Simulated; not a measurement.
Ce₂SeO₂:
```
Ce2SeO2
1.0
    4.02615     0.00000     0.00000
   -2.01307     3.48675     0.00000
    0.00000     0.00000     7.10746
Ce Se O
2 1 2
Direct
  0.33333   0.66667   0.21050
  0.66667   0.33333   0.78950
  0.00000   0.00000   0.50000
  0.33333   0.66667   0.87540
  0.66667   0.33333   0.12460
```
The run started spin-polarised and ended ferromagnetic, with a total moment of -2.0 μB per cell (↓ is the majority spin).

Relaxed with r²SCAN. Special points in fractions of this cell's reciprocal vectors: Γ (0.000, 0.000, 0.000); M (0.500, 0.000, 0.000); K (0.333, 0.333, 0.000); A (0.000, 0.000, 0.500); L (0.500, 0.000, 0.500); H (0.333, 0.333, 0.500).

Question: List the band energies nearest the valence-band maximum at these points for r²SCAN (plane waves, PAW).

Answer: In eV from the valence-band maximum; about four levels below and three above (degenerate sets whole), none deeper than 8.9 eV; points with the same levels are listed once.

```
k                                  below                above
---  -----------------------------------  -------------------
Γ ↑              -5.09 -2.94 -2.38 -2.38       0.55 1.40 1.40
M ↑              -4.30 -4.16 -3.51 -2.92       0.62 1.22 1.39
K ↑              -4.05 -4.03 -4.03 -3.62  0.54 1.23 1.48 1.48
A ↑              -4.16 -3.92 -2.27 -2.27       0.83 1.37 1.37
L ↑              -4.20 -3.94 -3.34 -3.04       0.89 1.07 1.39
H ↑              -3.74 -3.71 -3.33 -3.33       0.78 1.34 1.37
Γ ↓               -2.42 -2.42 -0.67 0.00       0.29 0.58 0.58
M ↓              -3.57 -2.96 -0.33 -0.26       0.25 0.69 0.73
K ↓  -4.05 -4.05 -4.05 -3.65 -0.24 -0.24       0.14 0.75 0.75
A ↓              -2.33 -2.33 -0.53 -0.20       0.37 0.63 0.63
L ↓              -3.37 -3.06 -0.30 -0.26       0.41 0.45 0.66
H ↓              -3.36 -3.36 -0.23 -0.23       0.26 0.74 0.74
```

Space group P-3m1. The first step of the workflow began from a Materials Project structure, measured or hypothetical; the Crystallography Open Database copy checked does not list it. Whether it is the stable phase at ambient conditions was not checked. The cell was relaxed with r²SCAN under the symmetry of its start; whether a distortion lowers the energy is not shown. Magnetic state: ferromagnetic, the only order run, not a proven ground state. The 4f shell is in the valence, and the state reached may lie above the lowest one. Other orbital occupations within this spin state were not tried. No Hubbard U is applied. Scalar-relativistic: spin–orbit coupling is off unless named, which matters more the heavier the elements.

Potentials: the later of the program's two PAW sets.
